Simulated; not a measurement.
## ScTa₂N₃ and its competing phases

Theory: DFT PBE, scalar-relativistic, plane waves, PAW. All cells share a 420 eV cutoff and Γ-centred k meshes spaced at most about 0.3 Å⁻¹ (about 0.25 or finer for metals, 2π included). No spin polarisation.

Energies over the elements count from the elements' standard structures at the same level (N₂ as a molecule), with no fitted energy shifts.

Temperature and zero-point effects are left out. These runs have no spin–orbit coupling, which can matter for Ta.

The competitors are the elements and 10 reference phases of this chemical system (from databases or known types, among them ScTaN2, Ta2N, Ta3N, Ta3N5, Ta4N3, Ta4N5, Ta5N6, TaN), relaxed at the same level; some compounds that the Crystallography Open Database lists aren't among them, so the margin is a lower bound.

The candidate was reached from: Pr3MgAl2 type (P4/mmm).

```cif
data_structure
_symmetry_space_group_name_H-M 'P4/mmm'
_symmetry_Int_Tables_number 123
_cell_length_a 2.7505
_cell_length_b 2.7505
_cell_length_c 8.2838
_cell_angle_alpha 90.000
_cell_angle_beta 90.000
_cell_angle_gamma 90.000
_cell_volume 62.67
loop_
_atom_site_label
_atom_site_type_symbol
_atom_site_symmetry_multiplicity
_atom_site_Wyckoff_symbol
_atom_site_fract_x
_atom_site_fract_y
_atom_site_fract_z
_atom_site_occupancy
Sc1 Sc 1 a 0.00000 0.00000 0.00000 1
Ta1 Ta 2 g 0.00000 0.00000 0.33334 1
N1 N 2 h 0.50000 0.50000 0.18138 1
N2 N 1 d 0.50000 0.50000 0.50000 1
```

Problem. Where does it stand against these competitors?

Solution. Not stable. Its formation energy is -0.610 eV/atom. The lowest competing mixture at this composition is this:

| phase | space group | source | share of atoms | ΔE_f (eV/atom) |
| --- | --- | --- | --- | --- |
| TaN | P-62m (No. 189) | Materials Project | 0.3333 | -1.164 |
| ScTaN2 | P6_3/mmc (No. 194) | Materials Project | 0.6667 | -1.636 |

The mixture lies at -1.479 eV/atom, and the candidate lies at least 0.87 eV/atom above it. The candidate matches no cell in the subsets of the Crystallography Open Database and the Materials Project at hand. A phase this far over the hull is unlikely to be made.
